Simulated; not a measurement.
SiRu:
Space group P2₁3 (No. 198); a = b = c = 4.6900 Å, α = β = γ = 90.00°

| atom | site | symmetry | x | y | z |
|---|---|---|---|---|---|
| Si | 4a | .3. | 0.8383 | 0.8383 | 0.8383 |
| Ru | 4a | .3. | 0.1311 | 0.1311 | 0.1311 |

Relaxed with PBEsol.

Q: Decompose the optical modes at the zone centre into irreducible representations, and say which are infrared and Raman allowed.

A: Point group 23: Γ_opt = 2A + 2E + 5T. Infrared: T. Raman: A, E, T.

Q: Assign frequencies (DFPT, plane-wave PAW PBEsol; without the LO–TO term).

A: A 163, E 169, T 195, T 259, T 305, E 306, T 324, A 404, T 445 cm⁻¹.

Space group P2_13. Symmetry was held in the PBEsol relaxation; phonons on a q-mesh show no instability. The run is not spin-polarised.

Potentials: the earlier of the program's two PAW sets. The files were generated under PBE; for other functionals the program regenerates the frozen cores, and for LDA and PBEsol the local potential too.
